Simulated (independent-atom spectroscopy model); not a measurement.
Simulated: specular X-ray reflectivity by Parratt recursion with Névot-Croce roughness and Henke factors; no beam divergence or background; θ is the grazing angle of incidence, not 2θ. Photon energy 8047.8 eV (λ = 1.5406 Å).

Q: A film of Al lies on Al₂O₃ (density 3.95 g/cm³, roughness 0.19 nm). What thickness, density and surface roughness give this curve?

```
θ (°)  log₁₀ R
 0.07    -0.01
 0.09    -0.01
 0.11    -0.01
 0.13    -0.01
 0.15    -0.01
 0.17    -0.02
 0.19    -0.02
 0.21    -0.03
 0.23    -0.07
 0.25    -0.71
 0.27    -0.14
 0.29    -0.74
 0.31    -0.77
 0.33    -1.21
 0.35    -3.15
 0.37    -1.69
 0.39    -1.49
 0.41    -1.79
 0.43    -2.81
 0.45    -2.45
 0.47    -2.00
 0.49    -2.06
 0.51    -2.54
 0.53    -3.51
 0.55    -2.63
 0.57    -2.37
 0.59    -2.51
 0.61    -3.08
 0.63    -3.72
 0.65    -2.91
 0.67    -2.70
 0.69    -2.86
 0.71    -3.46
 0.73    -4.01
 0.75    -3.20
 0.77    -3.00
 0.79    -3.14
 0.81    -3.73
 0.83    -4.37
 0.85    -3.49
 0.87    -3.26
 0.89    -3.38
 0.91    -3.92
 0.93    -4.82
 0.95    -3.79
 0.97    -3.51
 0.99    -3.59
 1.01    -4.06
 1.03    -5.33
 1.05    -4.11
```

A: The curve was made with thickness 41.8 nm, density 2.62 g/cm³ and roughness 0.61 nm. In a fit the fringe spacing fixes the thickness, the fringe contrast the density (the film is lighter than the substrate, whose critical angle can dominate), and the decay at high angle the roughness. Three successive clear minima on this grid, from 0.83° to 1.03°, give λ/(2Δsin θ) ≈ 44 nm without a refraction correction.
